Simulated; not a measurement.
Values for one crystal, relaxed and computed with DFT-PBEsol with PAW potentials; other levels are named.

| Item | Result |
|---|---|
| Volume per atom | 22.35 Å³ |
| Band gap | 1.23 eV (direct) |
| Gap with spin–orbit coupling | 1.11 eV |
| Electron effective mass with spin–orbit coupling | 0.090 mₑ (isotropic) |
| Poisson's ratio | 0.31 |
| Debye temperature from the elastic constants | 274 K |
| Bulk modulus (Birch–Murnaghan fit) | 65.1 GPa |

Task: Which of these materials gives this?
(A) InP, zinc blende
(B) ZnSe, zinc blende
(C) CdTe, zinc blende
(D) ZnS, zinc blende

Result: B, ZnSe, zinc blende

Space group F-43m (zinc blende). The cell was relaxed with PBEsol under the symmetry of its start. Scalar-relativistic: spin–orbit coupling is off unless named, which matters more the heavier the elements.

Potentials: the earlier of the program's two PAW sets. The files were generated under PBE; for other functionals the program regenerates the frozen cores, and for LDA and PBEsol the local potential too.
